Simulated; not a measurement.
CdS (rock salt, Fm-3m) under volume change, DFT-HSE06 with PAW potentials, scaled uniformly.

| V (Å³/atom) | E − E(relaxed) (meV/atom) | P (GPa) |
|---|---|---|
| 18.450 | [?] | [?] |
| 19.058 | 20.6 | 5.75 |
| 19.666 | 4.9 | 2.63 |
| 20.274 | 0.0 | -0.01 |
| 20.883 | 4.4 | -2.24 |
| 21.491 | [?] | [?] |
| 22.099 | 35.3 | -5.72 |

What belongs in the gaps?


- 18.450, E − E(relaxed) (meV/atom): 49.3
- 18.450, P (GPa): 9.45
- 21.491, E − E(relaxed) (meV/atom): 16.6
- 21.491, P (GPa): -4.13

What does a third-order Birch–Murnaghan fit give for V₀, B₀ and B′?

V₀ = 20.27 Å³/atom, B₀ = 80.8 GPa, B′ = 4.6.

This is a known high-pressure phase of the composition, relaxed here at zero pressure and then scaled in volume, all without thermal motion. The HSE06 relaxation kept the symmetry of its start; whether a distortion lowers the energy is not shown. Spin–orbit coupling is left out wherever it is not named.

Potentials: the later of the program's two PAW sets.
